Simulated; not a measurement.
The relaxed structure here is a generated cell of Pt: the first start was made by placing the elements on the sites of a structure type, and the end was not matched to a known phase here, so it may be hypothetical. Known forms of Pt include space group No. 225.

One stationary structure of Pt. Computed with PBEsol (plane waves to 420 eV, PAW, scalar-relativistic).

```cif
data_Pt2
_chemical_formula_sum 'Pt2'
_space_group_name_H-M_alt 'P 1'
_space_group_IT_number 1
_cell_length_a 3.75780
_cell_length_b 3.75780
_cell_length_c 3.75780
_cell_angle_alpha 97.232
_cell_angle_beta 97.232
_cell_angle_gamma 138.437
loop_
_space_group_symop_operation_xyz
  'x, y, z'
loop_
_atom_site_label
_atom_site_type_symbol
_atom_site_fract_x
_atom_site_fract_y
_atom_site_fract_z
_atom_site_occupancy
Pt1 Pt 0.75000 0.25000 0.50000 1
Pt2 Pt 0.00000 0.00000 0.00000 1
```

Problem. Find the space group and the Wyckoff positions (tolerance 0.01 Å).

Solution. Space group I4₁/amd, origin choice 1 (No. 141); a = 4.969 Å, b = 4.969 Å, c = 2.667 Å, α = 90.00°, β = 90.00°, γ = 90.00°

```csv
atom,site,symmetry,x,y,z
Pt,4a,-4m2,0.0000,0.0000,0.0000
```

This is the AFLOW prototype A_tI4_141_a (A5, as in Sn).

Problem. Give the shortest distances between elements (the closest pairs, up to four, under 3.6 Å).

Solution. Pt–Pt 2.57 Å.

| Quantity | Value |
|---|---|
| Volume per atom | 16.46 Å³ |
| Density | 19.68 g/cm³ |
| Band gap | zero (metallic) |
| Density of states at the Fermi level | about 1.0 states/eV/atom (0.05 eV Fermi–Dirac broadening, 20×20×20 k-mesh) |

No spin polarisation in the result.

The run could not lose the symmetry of its start: the end is stationary, and may be a saddle point rather than a minimum.

All atoms sit on sites fixed by symmetry, so only the cell could relax.
